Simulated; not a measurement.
AlRu (CsCl type, Pm-3m) is relaxed with the unnamed program at the PBEsol level (PAW). What lattice parameters of the conventional cell result?

a = 2.976 Å.

The cell was relaxed with PBEsol under the symmetry of its start. No spin polarisation was allowed.

Potentials: the later of the program's two PAW sets.
